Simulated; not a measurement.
One crystal and one scan (energy against volume) at two levels, PBEsol (plane waves to 420 eV, PAW, scalar-relativistic) and PBE (plane waves to 420 eV, PAW, scalar-relativistic), each from its own relaxed cell and on its own mesh. The cell shown is that of PBEsol.

NbH (space group Cmme)

```
NbH
1.0
    1.79407    -2.38083     0.00000
    1.79407     2.38083     0.00000
    0.00000     0.00000     4.77075
Nb H
2 2
Direct
  0.75000   0.25000   0.26783
  0.25000   0.75000   0.73217
  0.25000   0.25000   0.00000
  0.75000   0.75000   0.00000
```

The volume is varied about the relaxed value V₀ at fixed cell shape. The atoms relax within the cell's symmetry.

The energy includes the smearing's −TS. NbH is run without spin polarisation. NbH was relaxed with its symmetry unable to fall. This structure of NbH comes from the Materials Project and wasn't matched to a measured cell, so whether it has been observed is unchecked. With the shape held, the modulus is that of even scaling; a crystal free to change shape is softer. Percentages come from the unrounded values.

Results of PBEsol:

| Property | Value |
|---|---|
| Lattice constant a (Å) | 3.588 |
| Lattice constant b (Å) | 4.762 |
| Lattice constant c (Å) | 4.771 |
| Relaxed volume (Å³/atom) | 10.19 |
| Bulk modulus at fixed cell shape B₀ (third-order Birch-Murnaghan fit) (GPa) | 196.8 |

Question: What does PBE give for the same quantities?

Answer: 
```tsv
quantity	PBE	PBEsol − PBE
Lattice constant a (Å)	3.658	-0.070 (-1.9 %)
Lattice constant b (Å)	4.794	-0.032 (-0.7 %)
Lattice constant c (Å)	4.794	-0.023 (-0.5 %)
Relaxed volume (Å³/atom)	10.51	-0.32 (-3.0 %)
Bulk modulus at fixed cell shape B₀ (third-order Birch-Murnaghan fit) (GPa)	183.1	+13.7 (+7.5 %)
```

PBEsol gives the higher value for: bulk modulus at fixed cell shape B₀. PBEsol gives the lower value for: lattice constant a; lattice constant b; lattice constant c; relaxed volume. Neither level is exact: the differences show how much the result hangs on the functional.

(A scan under strain: stresses follow from slopes of the energy per volume, elastic moduli from its curvatures.)
